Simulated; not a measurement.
**Polymorphs of TbAuO₃**

All numbers below come from DFT PBE, scalar-relativistic, plane waves, PAW, and for the lanthanide a 4f-in-core norm-conserving potential. Settings: cutoff 690 eV, Γ-centred meshes spaced at most about 0.3 Å⁻¹, and about 0.25 Å⁻¹ or finer for metals (2π included), Gaussian smearing. Spin is collinear in cells that carry moments; the others ran without spin or lost their moments.

Energies over the elements count from the elements' standard structures at the same level (O₂ as a molecule), with no fitted energy shifts.

These are static total energies at zero pressure. The comparison covers the computed candidates alone. These runs have no spin–orbit coupling, which can matter for Au. The magnetic state reached may not be the lowest.

Invented guesses were relaxed alike, and ends that match in structure, energy and magnetic state were merged. ΔE counts from the first row. Coordination counts O atoms around Au and Tb (those within 1.25 times the shortest such distance or 1.15 times the sum of covalent radii, 1.27 where that leaves under three; the shortest distance is added where it exceeds 1.18 times the sum of covalent radii). The ends were matched against large subsets of the Crystallography Open Database and the Materials Project, so a missing match doesn't prove that a structure is unreported.

| # | reached from | type and space group | atoms | Å³/atom | coordination | ΔE (meV/atom) | gap on mesh (eV) | moments | in databases |
| --- | --- | --- | --- | --- | --- | --- | --- | --- | --- |
| 1 | CdNi3N type (Pm-3m) | cubic perovskite, Pm-3m (No. 221) | 5 | 13.9 | Tb 12, Au 6 | 0 | 0.00 | none | no match |
| 2 | Ca3GeN type (Pm-3m) | cubic perovskite, Pm-3m (No. 221) | 5 | 17.2 | Tb 6, Au 12 from 3.1 Å | 243 | 0.00 | parallel, 0.6 μB | no match |
| 3 | random cell | P6/mmm (No. 191) | 5 | 21.6 | Tb 6, Au 12 from 3.8 Å | 647 | 0.00 | none | no match |

The lowest: Space group Pm-3m (No. 221), cubic, a = 4.113 Å. Tb is surrounded by 12 O at 2.91 Å and 8 Au at 3.56 Å; Au is surrounded by 6 O at 2.06 Å and 8 Tb at 3.56 Å; O is surrounded by 2 Au at 2.06 Å, 4 Tb at 2.91 Å and 8 O at 2.91 Å. Its energy over the elements is −1.07 eV/atom. A negative formation energy is needed for stability but isn't enough: competing phases decide. An observed structure of this formula, if there is one, may be missing.

```cif
data_structure
_symmetry_space_group_name_H-M 'P 1'
_symmetry_Int_Tables_number 1
_cell_length_a 4.1128
_cell_length_b 4.1128
_cell_length_c 4.1128
_cell_angle_alpha 90.000
_cell_angle_beta 90.000
_cell_angle_gamma 90.000
_cell_volume 69.57
loop_
_atom_site_label
_atom_site_type_symbol
_atom_site_fract_x
_atom_site_fract_y
_atom_site_fract_z
_atom_site_occupancy
Tb1 Tb 0.00000 0.00000 0.00000 1
Au1 Au 0.50000 0.50000 0.50000 1
O1 O 0.50000 0.50000 0.00000 1
O2 O 0.50000 0.00000 0.50000 1
O3 O 0.00000 0.50000 0.50000 1
```

The second: Space group Pm-3m (No. 221), cubic, a = 4.416 Å. Tb is surrounded by 6 O at 2.21 Å; Au has 12 O at 3.12 Å (long against the sum of covalent radii); around O lie 2 Tb at 2.21 Å, 4 Au at 3.12 Å and 8 O at 3.12 Å. Counting O atoms around Au and Tb, the first has Tb 12, Au 6 and the second has Tb 6, Au 12 from 3.1 Å. Cells relaxed within their symmetry can be saddle points.

```cif
data_structure
_symmetry_space_group_name_H-M 'P 1'
_symmetry_Int_Tables_number 1
_cell_length_a 4.4161
_cell_length_b 4.4161
_cell_length_c 4.4161
_cell_angle_alpha 90.000
_cell_angle_beta 90.000
_cell_angle_gamma 90.000
_cell_volume 86.12
loop_
_atom_site_label
_atom_site_type_symbol
_atom_site_fract_x
_atom_site_fract_y
_atom_site_fract_z
_atom_site_occupancy
Tb1 Tb 0.50000 0.50000 0.50000 1
Au1 Au 0.00000 0.00000 0.00000 1
O1 O 0.50000 0.00000 0.50000 1
O2 O 0.00000 0.50000 0.50000 1
O3 O 0.50000 0.50000 0.00000 1
```

Some types were kept out of the candidates beforehand, so the set may lack a known form.

The lanthanide is trivalent by construction, without f bands, f moments or other valences. The reference runs of the other elements, and any phases without the lanthanide, used 420 eV, which shifts energies against them by under 10 meV/atom. The lanthanide's reference is the lowest of its hcp, dhcp and fcc cells.
